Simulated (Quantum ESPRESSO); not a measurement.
GaAlN2 is modelled in the tetragonal space group P-4m2 (No. 115), Pearson symbol tP4. Cell: a = b = 3.143 Å, c = 4.424 Å, α = β = γ = 90.00°. N on 2g is coordinated by 2 Al at 1.895 Å and 2 Ga at 1.949 Å (tetrahedral). Al on 1c is coordinated by 4 N at 1.895 Å (tetrahedral). Ga on 1a is coordinated by 4 N at 1.949 Å (tetrahedral). (Neighbours: up to the widest gap in distance over summed covalent radii, below 1.35, at either atom; cation-cation contacts left out.)

Cell and atoms were relaxed with PBEsol from Materials Project entry mp-1008556, within its symmetry.

Question: What does PBE (stringent potentials; pw.x of Quantum ESPRESSO, ONCV potentials, without SOC) give for the electronic structure near the Fermi level?

Answer: The PBE gap is direct, 2.85 eV at Γ. Spin-orbit splittings are left out.

The structure is a Materials Project entry; no match was found in the copy of COD used, and its stability was not checked.
